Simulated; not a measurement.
BN (wurtzite, P6_3mc) at seven volumes, plane-wave PAW PBEsol, shape and atoms relaxed at each. One row is withheld.

```json
[
 {"V (Å³/atom)": "5.347", "P (GPa)": "43.15", "gap on the k-mesh (eV)": "4.73"},
 {"V (Å³/atom)": "5.523", "P (GPa)": "26.69", "gap on the k-mesh (eV)": "4.82"},
 {"V (Å³/atom)": "5.700", "P (GPa)": "12.40", "gap on the k-mesh (eV)": "4.89"},
 {"V (Å³/atom)": "5.876", "P (GPa)": "-0.01", "gap on the k-mesh (eV)": "4.96"},
 {"V (Å³/atom)": "6.052", "P (GPa)": "-10.80", "gap on the k-mesh (eV)": "5.03"},
 {"V (Å³/atom)": "6.228", "P (GPa)": "-20.17", "gap on the k-mesh (eV)": "5.08"},
 {"V (Å³/atom)": "6.405", "P (GPa)": "?", "gap on the k-mesh (eV)": "?"}
]
```

Fit the shown pressures and predict the withheld one.

P = (3/2)B₀(x^(7/2) − x^(5/2))[1 + (3/4)(B′ − 4)(x − 1)] with x = (V₀/V)^(2/3). Least squares on the six rows gives V₀ = 5.876 Å³/atom, B₀ = 385 GPa, B′ = 3.64. At V = 6.405, x = 0.9442 and P = -28.36 GPa. The run itself gave -28.33 GPa.

Do the same for the gap.

A parabola in y = ln(V/V₀) gives E_g = 4.96 + (2.2)y + (-3)y² eV; at y = 0.0862 that is 5.13 eV. The run gave 5.13 eV.

Symmetry was held in the PBEsol relaxation.

Potentials: the later of the program's two PAW sets.
